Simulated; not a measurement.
B₂CO:
```cif
data_CB2O
_chemical_formula_sum 'B2 C1 O1'
_space_group_name_H-M_alt 'P-4m2'
_space_group_IT_number 115
_space_group_name_Hall 'P -4 -2'
_cell_length_a 2.64821
_cell_length_b 2.64821
_cell_length_c 3.66091
_cell_angle_alpha 90.000
_cell_angle_beta 90.000
_cell_angle_gamma 90.000
loop_
_atom_site_label
_atom_site_type_symbol
_atom_site_symmetry_multiplicity
_atom_site_Wyckoff_symbol
_atom_site_fract_x
_atom_site_fract_y
_atom_site_fract_z
_atom_site_occupancy
B1 B 2 g 0.00000 0.50000 0.22794 1
C1 C 1 a 0.00000 0.00000 0.00000 1
O1 O 1 c 0.50000 0.50000 0.50000 1
```

Relaxed at zero pressure with the unnamed program at the r²SCAN level (PAW).

Question: The volume is raised by 9 % and shape and atoms relax at that volume. What pressure results, and how do the axes share the change?

Answer: -21.9 GPa; a 2.8 %, b 2.8 %, c 3.1 %; the energy rises by 42 meV/atom.

Question: The gap sampled on the k-mesh is 2.19 eV before. And after?

Answer: 2.07 eV.

Question: Give the new structure.

Answer: 
Space group P-4m2 (No. 115); a = b = 2.7225 Å, c = 3.7757 Å, α = β = γ = 90.00°

| atom | site | symmetry | x | y | z |
|---|---|---|---|---|---|
| B | 2g | 2mm. | 0.0000 | 0.5000 | 0.2243 |
| C | 1a | -4m2 | 0.0000 | 0.0000 | 0.0000 |
| O | 1c | -4m2 | 0.5000 | 0.5000 | 0.5000 |

The phase is kept; no other phase was compared at this pressure.

The start of the workflow was typed in or built on a structure type; neither database checked (COD, Materials Project) lists it. Its standing as an ambient phase is unchecked. The cell was relaxed with r²SCAN under the symmetry of its start; whether a distortion lowers the energy is not shown.

Potentials: the earlier of the program's two PAW sets. The files were generated under PBE; for other functionals the program regenerates the frozen cores, and for LDA and PBEsol the local potential too.
